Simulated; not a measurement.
**CoW: computed property card**

CoW:
```cif
data_Co2W2
_chemical_formula_sum 'W2 Co2'
_space_group_name_H-M_alt 'P 1'
_space_group_IT_number 1
_cell_length_a 4.95091
_cell_length_b 4.95091
_cell_length_c 4.03831
_cell_angle_alpha 90.000
_cell_angle_beta 90.000
_cell_angle_gamma 148.876
loop_
_space_group_symop_operation_xyz
  'x, y, z'
loop_
_atom_site_label
_atom_site_type_symbol
_atom_site_fract_x
_atom_site_fract_y
_atom_site_fract_z
_atom_site_occupancy
W1 W 0.65720 0.34280 0.25000 1
Co1 Co 0.92701 0.07299 0.25000 1
W2 W 0.34280 0.65720 0.75000 1
Co2 Co 0.07299 0.92701 0.75000 1
```

Space group Cmcm (No. 63); conventional cell a = 2.656 Å, b = 9.539 Å, c = 4.038 Å, α = 90.00°, β = 90.00°, γ = 90.00°.

Method: PBEsol in a plane-wave PAW code. Geometry: relaxed at this level of theory. Other levels are named where they apply.

### Cell and energy

Volume per atom: 12.79 Å³
Density: 15.76 g/cm³
Formation energy from the elements (no fitted shifts): 0.069 eV/atom

### Electronic structure

- Electronic character: metallic (no gap)
- Density of states at the Fermi level: 1.3 states/eV per atom (mean over ±0.08 eV)

### Magnetism

* **Magnetic order**: non-magnetic (starting moments vanished)

The start of the workflow was typed in or built on a structure type; neither database checked (COD, Materials Project) lists it. Whether it is the stable phase at ambient conditions was not checked. The cell was relaxed with PBEsol under the symmetry of its start; whether a distortion lowers the energy is not shown. The workflow began spin-polarised and lost its moments. Axis ratios of metals converge slowly with the k-mesh, so a and c are less sure than the volume. The references are the lowest solids computed at this level, not always the standard phases. Scalar-relativistic: spin–orbit coupling is off unless named, which matters more the heavier the elements.

Potentials: the earlier of the program's two PAW sets. The files were generated under PBE; for other functionals the program regenerates the frozen cores, and for LDA and PBEsol the local potential too.
